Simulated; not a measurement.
SiSnO3 (P4mm), relaxed with r²SCAN (plane waves, PAW): a = 3.4652 Å, b = 3.4652 Å, c = 4.7361 Å, α = 90.00°, β = 90.00°, γ = 90.00°.

| Item | Result |
|---|---|
| gap (eV) | 1.32 |
| ΔH_f (eV/atom) | -1.93 |
| B₀ by P(V) fit (GPa) | 101 |
| electron conductivity mass (mₑ) | 0.48 |

Q: The same phase is relaxed and computed with PBEsol in the same code. What are the cell and these values now?

A: a = 3.4657 Å, b = 3.4657 Å, c = 4.6891 Å, α = 90.00°, β = 90.00°, γ = 90.00°.

* **gap (eV)**: 0.71
* **ΔH_f (eV/atom)**: -1.90
* **B₀ by P(V) fit (GPa)**: 94.5
* **electron conductivity mass (mₑ)**: 0.46

Constructed cells (a structure type filled with these elements, in neither database checked): SiSnO3, P4mm (Si on 1b, Sn on 1a, O on 1b, O on 2c). All cells were relaxed under the symmetry of their starts (and spin orders); stability against distortions was not tested throughout. Scalar-relativistic: spin–orbit coupling is off unless named, which matters more the heavier the elements.

Potentials: the earlier of the program's two PAW sets. The files were generated under PBE; for other functionals the program regenerates the frozen cores, and for LDA and PBEsol the local potential too.

The program is a plane-wave DFT code.

Formation energies count from the lowest solids of the elements computed at the same level, not from gases.
